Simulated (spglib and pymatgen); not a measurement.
```cif
data_As4Ce4
_chemical_formula_sum 'Ce4 As4'
_space_group_name_H-M_alt 'Fm-3m'
_space_group_IT_number 225
_space_group_name_Hall '-F 4 2 3'
_cell_length_a 6.08605
_cell_length_b 6.08605
_cell_length_c 6.08605
_cell_angle_alpha 90.000
_cell_angle_beta 90.000
_cell_angle_gamma 90.000
loop_
_atom_site_label
_atom_site_type_symbol
_atom_site_symmetry_multiplicity
_atom_site_Wyckoff_symbol
_atom_site_fract_x
_atom_site_fract_y
_atom_site_fract_z
_atom_site_occupancy
Ce1 Ce 4 b 0.50000 0.50000 0.50000 1
As1 As 4 a 0.00000 0.00000 0.00000 1
```

Decompose the zone-centre vibrations into irreducible representations and say which are IR or Raman active.

Point group m-3m, 2 atoms in the primitive cell, 6 modes. Γ = 2T1u. Acoustic: T1u. IR active: T1u. Raman active: none. Silent: none. (Labels as in phonopy's character tables, standard setting.)

State what symmetry allows for the dielectric, piezoelectric and elastic tensors.


```
Item                                                                                    Value
------------------------  -------------------------------------------------------------------
Point group                                                                              m-3m
Centre of inversion                                                                       yes
Chiral (Sohncke) group                                                                     no
Spontaneous polarisation                                                            forbidden
Dielectric tensor                                       1 independent; non-zero ε11, ε22, ε33
Piezoelectric tensor                                                                 all zero
Elastic tensor            3 independent; non-zero C11, C12, C13, C22, C23, C33, C44, C55, C66
```

(Cartesian frame: a along x, b in the xy plane; Voigt indices.)

The structure is the DFT-relaxed one (GGA, GGA+U or r2SCAN) of Materials Project entry mp-2748. Worked out with spglib and pymatgen to 0.01 Å.
